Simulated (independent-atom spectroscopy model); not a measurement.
## BrF₃: X-ray fluorescence

Material: BrF₃, density 3.536 g/cm³ (from a cell in the Crystallography Open Database). Simulated primary fluorescence of a thick homogeneous sample (Sherman equation, xraylib cascade cross sections); no secondary enhancement or detector response. Only a fixed set of main lines is modelled (Kα, Kβ; from Sc Lℓ, Lη, Lα, Lβ1-4,6,15, Lγ1-3; from Gd Mα and Mβ, which are rough), and Siegbahn partners within 80 eV are merged at their weighted mean. Lines under 1 keV or 0.3 % are left out.

Conditions: 22.163 keV photons, incidence 45°, take-off 45° from the surface.

```tsv
energy (keV)	assignment	relative intensity	depth (μm)
11.908	Br Kα1,2	100.0	46
13.290	Br Kβ1,3	17.3	52
13.469	Br Kβ2	1.3	53
```

The depth is the 1/e sampling depth of each line in this geometry.

No peak is listed for F: its lines are not excited, lie outside the range or fall under the cut.
